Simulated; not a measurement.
A: ZrRh (space group Pnma), a = 6.055 Å, b = 4.439 Å, c = 5.252 Å, α = β = γ = 90.00°
B: hypothetical Ga₂O₃ (space group P-3m1), a = b = 2.9931 Å, c = 6.9742 Å, α = β = 90.00°, γ = 120.00°
C: HfO₂ (space group Pnma), a = 5.5268 Å, b = 3.2938 Å, c = 6.4531 Å, α = β = γ = 90.00°

Scan: energy against volume (even scaling of the relaxed cell, symmetry kept). All come from one method, each on a k mesh of its own. All were relaxed with their symmetry unable to fall. Ga2O3 was placed on the given prototype; in this space group it isn't among the measured cells at hand, so it is a hypothetical phase, unless it forms under other conditions; the measured ambient cells at hand have space group No. 12 or 33 or 167. HfO2 is run without spin polarisation. Spin-orbit coupling is left out. This structure of HfO2 comes from the Materials Project and wasn't matched to a measured cell, so whether it has been observed is unchecked; the measured ambient cells at hand have space group No. 14 or 225. ZrRh is run without spin polarisation.

Task: Order them by bulk modulus at fixed cell shape (fitted) (lowest first) at the level PBEsol (plane waves to 420 eV, PAW, scalar-relativistic).

Result: B (115 GPa), A (174 GPa), C (255 GPa)

(A scan under strain: stresses follow from slopes of the energy per volume, elastic moduli from its curvatures.)
